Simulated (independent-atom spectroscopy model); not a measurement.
Calculated thin-foil intensities (RBEB ionisation, xraylib yields and rates) for an ideal detector. Only a fixed set of main lines is modelled (Kα, Kβ; from Sc Lℓ, Lη, Lα, Lβ1-4,6,15, Lγ1-3; from Gd Mα and Mβ, which are rough), and Siegbahn partners within 80 eV are merged at their weighted mean. Lines under 0.5 % are left out. Conditions: 200 keV beam, spectrum up to 10 keV.

**Question.** Every element of the compound shows at least one peak. Which elements are present, and in what ratio?

```csv
energy (keV),relative intensity
0.811,3.1
0.831,0.72
0.929,49.5
0.949,12.7
1.022,2.5
1.037,4.9
1.068,1.9
1.188,100.0
1.219,42.3
1.291,5.5
4.289,1.8
4.730,0.57
4.838,46.9
5.263,20.7
5.276,3.2
5.363,4.8
5.613,7.6
6.054,3.4
6.335,1.9
8.041,47.3
8.905,6.3
9.876,84.0
```

In this model the signal per atom, relative to the largest, is 0.990 for the peak at 0.929, 1.00 for the peak at 1.188, 0.937 for the peak at 4.838.

**Answer.** CeCuGe₂. Assignments: 0.811 Cu Lℓ, 0.831 Cu Lη, 0.929 Cu Lα1,2, 0.949 Cu Lβ1, 1.022 Cu Lβ3,4, 1.037 Ge Lℓ, 1.068 Ge Lη, 1.188 Ge Lα1,2, 1.219 Ge Lβ1, 1.291 Ge Lβ3,4, 4.289 Ce Lℓ, 4.730 Ce Lη, 4.838 Ce Lα1,2, 5.263 Ce Lβ1, 5.276 Ce Lβ4, 5.363 Ce Lβ3, 5.613 Ce Lβ2,15, 6.054 Ce Lγ1, 6.335 Ce Lγ2,3, 8.041 Cu Kα1,2, 8.905 Cu Kβ1,3, 9.876 Ge Kα1,2. Intensity over signal per atom gives Cu 49.5/0.990 ≈ 50, Ge 100.0/1.00 ≈ 100, Ce 46.9/0.937 ≈ 50, in the ratio 1 : 2 : 1.
